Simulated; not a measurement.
**ThPdGe (BaPtSb-type structure)**

The computed numbers are results of PBEsol, scalar-relativistic (no spin polarisation) in a plane-wave PAW code at 420 eV, Γ-centred 8×8×8 mesh, 0.05 eV Gaussian smearing; PAW files: the program's generated set soft_2.

```cif
data_structure
_symmetry_space_group_name_H-M 'P 1'
_symmetry_Int_Tables_number 1
_cell_length_a 4.4145
_cell_length_b 4.4145
_cell_length_c 3.6991
_cell_angle_alpha 90.000
_cell_angle_beta 90.000
_cell_angle_gamma 120.000
_cell_volume 62.43
loop_
_atom_site_label
_atom_site_type_symbol
_atom_site_fract_x
_atom_site_fract_y
_atom_site_fract_z
_atom_site_occupancy
Th1 Th 0.00000 0.00000 0.00000 1
Pd1 Pd 0.66667 0.33333 0.50000 1
Ge1 Ge 0.33333 0.66667 0.50000 1
```

The start was a prototype's sites filled with these elements, not a measured cell.

Path: Γ–M–K–Γ–A–L–H–A | L–M | H–K, with Γ = (0.000, 0.000, 0.000), M = (0.500, 0.000, 0.000), K = (0.333, 0.333, 0.000), A = (0.000, 0.000, 0.500), L = (0.500, 0.000, 0.500), H = (0.333, 0.333, 0.500) in reciprocal vectors of the calculation's cell.

Q: Is it a metal or an insulator, and if it has a gap, where are the band edges on this path?

A: A metal: bands cross the Fermi level.

Levels between -4 and 2 eV from the Fermi level at the path's named points:
```tsv
point	below E_F (eV)	above E_F (eV)
Γ	-3.44 -3.44 -0.91 -0.91 -0.91	0.69 1.29 1.96 1.96
M	-3.92 -3.85 -3.53 -3.52 -3.38 -0.68 -0.13	0.47 1.86 1.94 1.99
K	-3.92 -3.49 -3.41 -3.13 -2.69	0.79 1.12 1.34 1.53 1.81
A	-3.89 -3.89 -2.44	0.37 0.37 1.02 1.47 1.47 1.99
L	-3.75 -3.41 -2.81 -2.71 -1.94 -1.58	0.08 1.91
H	-3.89 -3.67 -3.49 -3.25 -2.26 -1.75 -0.52	0.03 1.63 1.91 1.98
```

No spin–orbit coupling, a notable omission for heavy elements.

The PBEsol single point behind this (3 atoms in its input) took 18 s of wall time on 4 threads (processor not recorded). The program was a development build.
